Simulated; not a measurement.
Si3N4:
```
Si3N4
1.0
    7.77114     0.00000     0.00000
   -3.88557     6.73000     0.00000
    0.00000     0.00000     5.63343
Si N
12 16
Cartesian
 -1.57660   3.84129   1.10511
  1.34722   3.44398   1.10511
  0.22938   6.17473   1.10511
  4.11495   0.55527   3.92183
  2.30897   2.88872   3.92183
  5.23279   3.28602   3.92183
  6.45253   1.12741   5.57028
  3.56851   5.02435   5.57028
  1.63567   0.57824   5.57028
 -2.24990   6.15176   2.75356
  2.56696   5.60259   2.75356
 -0.31706   1.70566   2.75356
  1.16170   2.62138   2.64149
  1.03454   6.42538   2.64149
 -2.19624   4.41325   2.64149
  1.68933   2.31676   5.45821
  5.04727   4.10862   5.45821
  4.92011   0.30462   5.45821
  0.00000   0.00000   5.57477
  0.00000   0.00000   2.75806
  6.51597   2.12076   4.14114
  2.67652   4.58261   4.14114
  2.46422   0.02663   4.14114
 -1.42135   6.70338   1.32442
  2.63040   4.60924   1.32442
 -1.20905   2.14739   1.32442
  3.88557   2.24333   3.60369
  0.00000   4.48667   0.78698
```

Relaxed with PBEsol. Special points in fractions of this cell's reciprocal vectors: Γ (0.000, 0.000, 0.000); M (0.500, 0.000, 0.000); K (0.333, 0.333, 0.000); A (0.000, 0.000, 0.500); L (0.500, 0.000, 0.500); H (0.333, 0.333, 0.500); H2 (0.333, 0.333, -0.500).

Question: List the band energies nearest the valence-band maximum at these points for DFT-PBEsol with PAW potentials.

Answer: In eV from the valence-band maximum; about four levels below and three above (degenerate sets whole), none deeper than 8.9 eV; points with the same levels are listed once.

| k | below | above |
|---|---|---|
| Γ | -0.75 -0.75 -0.70 -0.39 -0.06 | 4.55 4.55 4.84 |
| M | -0.85 -0.69 -0.57 0.00 | 4.86 5.09 5.19 |
| K | -0.96 -0.68 -0.68 0.00 | 5.28 5.28 5.44 |
| A | -0.99 -0.99 -0.99 -0.99 -0.52 -0.52 | 5.88 5.88 5.88 5.88 |
| L | -1.01 -1.01 -0.60 -0.60 | 5.20 5.20 5.46 5.46 |
| H | -1.09 -1.09 -0.62 -0.62 | 5.15 5.15 5.59 |

Space group P31c. The workflow started from a Materials Project entry (that database holds measured and hypothetical structures alike); the Crystallography Open Database files this formula in space group No. 159, but the cells were not matched. This is the α phase; both it and the β phase (space group No. 176) are commonly made and persist at ambient conditions. Symmetry was held in the PBEsol relaxation; whether a distortion lowers the energy is not shown.

Potentials: the earlier of the program's two PAW sets. The files were generated under PBE; for other functionals the program regenerates the frozen cores, and for LDA and PBEsol the local potential too.
